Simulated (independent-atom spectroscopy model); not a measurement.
# PrMn₂Si₂: ion backscattering

Material: PrMn₂Si₂, density 5.981 g/cm³ (from a cell in the Crystallography Open Database). Simulated ion backscattering from a thin film (Rutherford cross sections with L'Ecuyer screening, mean atomic weights, no energy loss or resonances); ideal resolution, and atoms about as light as the ion give no peak.

Conditions: 2 MeV ⁷Li ions, scattering angle 165°.

```
energy (keV)  assignment  relative intensity  kinematic factor  cross section (b/sr)
         733          Si                10.1            0.3665                 0.521
        1207          Mn                35.4            0.6035                  1.82
        1644          Pr               100.0            0.8221                  10.3
```

**Question.** How do the shares of the listed intensity compare with the atomic fractions?

**Answer.** Pr: 68.7 % of the intensity, 20.0 % of the atoms; Mn: 24.3 % of the intensity, 40.0 % of the atoms; Si: 7.0 % of the intensity, 40.0 % of the atoms. The Rutherford cross section grows roughly as Z².
